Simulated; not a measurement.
YbSi₂Rh₂:
```cif
data_Rh4Si4Yb2
_chemical_formula_sum 'Yb2 Si4 Rh4'
_space_group_name_H-M_alt 'I4/mmm'
_space_group_IT_number 139
_space_group_name_Hall '-I 4 2'
_cell_length_a 4.01301
_cell_length_b 4.01301
_cell_length_c 9.90602
_cell_angle_alpha 90.000
_cell_angle_beta 90.000
_cell_angle_gamma 90.000
loop_
_atom_site_label
_atom_site_type_symbol
_atom_site_symmetry_multiplicity
_atom_site_Wyckoff_symbol
_atom_site_fract_x
_atom_site_fract_y
_atom_site_fract_z
_atom_site_occupancy
Yb1 Yb 2 a 0.00000 0.00000 0.00000 1
Si1 Si 4 e 0.00000 0.00000 0.37679 1
Rh1 Rh 4 d 0.00000 0.50000 0.25000 1
```
(The calculation used a cell of 5 atoms; values per cell refer to that cell.)

Relaxed at zero pressure with DFT-PBEsol with PAW potentials.

The volume is lowered by 6 % and shape and atoms relax at that volume. What pressure results, and how do the axes share the change?

10.9 GPa; a -2.0 %, b -2.0 %, c -2.1 %; the energy rises by 31 meV/atom.

Give the new structure.


Space group I4/mmm (No. 139); a = 3.9333 Å, b = 3.9333 Å, c = 9.6931 Å, α = 90.00°, β = 90.00°, γ = 90.00°

```
atom  site  symmetry       x       y       z
----  ----  --------  ------  ------  ------
Yb      2a     4/mmm  0.0000  0.0000  0.0000
Si      4e       4mm  0.0000  0.0000  0.3790
Rh      4d      -4m2  0.0000  0.5000  0.2500
```

The phase is kept; no other phase was compared at this pressure.

The workflow started from a Materials Project entry (that database holds measured and hypothetical structures alike); the Crystallography Open Database copy checked does not list it. Its standing as an ambient phase is unchecked. The PBEsol relaxation kept the symmetry of its start; of distortions, only those at the zone centre were tested. The run is not spin-polarised. The 4f shell is in the valence. No Hubbard U is applied. Scalar-relativistic: spin–orbit coupling is off unless named, which matters more the heavier the elements.

Potentials: the later of the program's two PAW sets.
